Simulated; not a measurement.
A starting guess for Zn$_{5}$InGaO$_{8}$:

```
CELL_PARAMETERS angstrom
      1.64500     0.94974    19.11000
     -1.64500     0.94974    19.11000
      0.00000    -1.89948    19.11000
ATOMIC_POSITIONS crystal
  In 0.00000 0.00000 0.00000
  O  0.68516 0.68516 0.68516
  Zn 0.71987 0.71987 0.71987
  O  0.06367 0.06367 0.06367
  Zn 0.09838 0.09838 0.09838
  O  0.77551 0.77551 0.77551
  Ga 0.81022 0.81022 0.81022
  O  0.14966 0.14966 0.14966
  O  0.85034 0.85034 0.85034
  Zn 0.18978 0.18978 0.18978
  O  0.22449 0.22449 0.22449
  Zn 0.90162 0.90162 0.90162
  O  0.93633 0.93633 0.93633
  Zn 0.28013 0.28013 0.28013
  O  0.31484 0.31484 0.31484
```

Question: What pressure and largest force component does DFT-r²SCAN with PAW potentials find here?

Answer: -1.7 GPa and 2.25 eV/Å.

Question: Cell and atoms are relaxed under the start's symmetry. What changes?

Answer: The volume shrinks by 1.4 % and the energy changes by -56 meV/atom; space group R3m. Structure at the end of this first relaxation, on a coarse k-mesh:
```
CELL_PARAMETERS angstrom
      1.63657     0.94487    19.02959
     -1.63657     0.94487    19.02959
      0.00000    -1.88975    19.02959
ATOMIC_POSITIONS crystal
  In 0.00064 0.00064 0.00064
  O  0.68647 0.68647 0.68647
  Zn 0.72071 0.72071 0.72071
  O  0.06495 0.06495 0.06495
  Zn 0.09934 0.09934 0.09934
  O  0.77692 0.77692 0.77692
  Ga 0.81141 0.81141 0.81141
  O  0.14484 0.14484 0.14484
  O  0.84600 0.84600 0.84600
  Zn 0.19008 0.19008 0.19008
  O  0.22458 0.22458 0.22458
  Zn 0.90203 0.90203 0.90203
  O  0.93652 0.93652 0.93652
  Zn 0.28058 0.28058 0.28058
  O  0.31492 0.31492 0.31492
```

The start of the workflow was typed in or built on a structure type; neither database checked (COD, Materials Project) lists it. Whether it is the stable phase at ambient conditions was not checked. The cell was relaxed with r²SCAN under the symmetry of its start; whether a distortion lowers the energy is not shown.

Potentials: the earlier of the program's two PAW sets. The files were generated under PBE; for other functionals the program regenerates the frozen cores, and for LDA and PBEsol the local potential too.
